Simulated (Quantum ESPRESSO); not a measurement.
Electric field gradients in CaClF

```
CELL_PARAMETERS angstrom
      3.87647     0.00000     0.00000
      0.00000     3.87647     0.00000
      0.00000     0.00000     6.84262
ATOMIC_POSITIONS crystal
  Ca 0.00000 0.50000 0.80483
  Ca 0.50000 0.00000 0.19517
  Cl 0.50000 0.00000 0.64510
  Cl 0.00000 0.50000 0.35490
  F  0.50000 0.50000 0.00000
  F  0.00000 0.00000 0.00000
```
The geometry is a computed Materials Project entry, not a measured one. It is CaClF in P4/nmm; whether this form has been observed was not checked. Stability against distortions was not tested.

Convention: |Vzz| is the largest principal value, η_Q = (Vxx − Vyy)/Vzz, |C_Q| = |eQVzz/h|. Cores are frozen. Against all-electron runs on small test molecules, this scheme's |Vzz| missed by −3 to −9 % on Cl, −6 to +4 % (−29 % in KF) on F. Ca had no test against all-electron runs. Static lattice: thermal averaging is not included.

Quadrupole moments taken as inputs (sizes, barn, from the tables of PySCF and pymatgen): ⁴³Ca 0.0408, ³⁵Cl 0.0817.

What do the calculations give at each independent site (field gradients by PBE PAW (JTH datasets; density from pw.x of a modified build of Quantum ESPRESSO, gradients reconstructed from it by a script), 25 Ha, k-mesh 6×6×4 through Γ)?


```csv
site,site symmetry,Vzz (10²¹ V/m²),η_Q,∣C_Q∣ (MHz)
"Ca (atoms 1, 2)",4mm,0.65,0.00,0.64 (⁴³Ca)
"Cl (atoms 3, 4)",4mm,-2.09,0.00,4.13 (³⁵Cl)
"F (atoms 5, 6)",-4m2,0.73,0.00,–
```
